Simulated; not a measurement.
SiGe:
```yaml
crystal:
  lattice:
    - [1.98126, 1.14388, 6.46133]
    - [-1.98126, 1.14388, 6.46133]
    - [0.00000, -2.28777, 6.46133]
  atoms:
    - { symbol: Si, position: [0.93909, 0.93909, 0.93909] }
    - { symbol: Si, position: [0.06091, 0.06091, 0.06091] }
    - { symbol: Ge, position: [0.43573, 0.43573, 0.43573] }
    - { symbol: Ge, position: [0.56427, 0.56427, 0.56427] }
```

Relaxed with PBE. Special points in fractions of this cell's reciprocal vectors: Γ (0.000, 0.000, 0.000); T (0.500, 0.500, 0.500); H2 (0.812, 0.188, 0.500); H0 (0.500, -0.188, 0.188); L (0.500, 0.000, 0.000); S0 (0.344, -0.344, 0.000); S2 (0.656, 0.000, 0.344); F (0.500, 0.000, 0.500).

**Question.** List the band energies nearest the valence-band maximum at these points for the unnamed program at the PBE with spin–orbit coupling level (PAW).

**Answer.** In eV from the valence-band maximum; about four levels below and three above (degenerate sets whole), none deeper than 8.9 eV; points with the same levels are listed once.

| k | below | above |
|---|---|---|
| Γ | -0.03 -0.03 0.00 0.00 | 0.77 0.77 1.30 1.30 |
| T | -0.84 -0.84 -0.77 -0.77 | 1.17 1.17 1.23 1.23 |
| H2 | -2.50 -2.50 -2.29 -2.29 | 1.47 1.47 2.10 2.10 |
| L | -2.35 -2.35 -2.24 -2.24 | 1.43 1.43 1.50 1.50 |
| S0 | -2.65 -2.65 -2.25 -2.25 | 1.34 1.34 3.16 3.16 |
| F | -1.37 -1.37 -1.26 -1.26 | 0.32 0.32 0.76 0.76 |

Space group R-3m. The start of the workflow was typed in or built on a structure type; neither database checked (COD, Materials Project) lists it. Whether it is the stable phase at ambient conditions was not checked. The cell was relaxed with PBE under the symmetry of its start; its stability against distortions is not shown here.

Potentials: the earlier of the program's two PAW sets.
